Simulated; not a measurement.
According to DFT-PBE with PAW potentials, AlPt$_{3}$C in the anti-perovskite structure (Pm-3m) relaxes to a = 4.177 Å. Al has 12 nearest neighbours from 2.95 Å (cuboctahedral); C has 6 nearest neighbours from 2.09 Å (octahedral). Against the elements it lies at 0.20 eV/atom, with no fitted shifts.

Electronic character: metallic (no gap). Gap from PBE with spin–orbit coupling: none (metallic).

The bulk modulus is 206 GPa.

The start of the workflow was typed in or built on a structure type; neither database checked (COD, Materials Project) lists it. Its standing as an ambient phase is unchecked. The PBE relaxation kept the symmetry of its start; its stability against distortions is not shown here. No spin polarisation was allowed. Its formation energy is positive at this level, so the cell may be metastable or incomplete. The references are the lowest solids computed at this level, not always the standard phases. Spin–orbit coupling is left out wherever it is not named.

Potentials: the earlier of the program's two PAW sets.
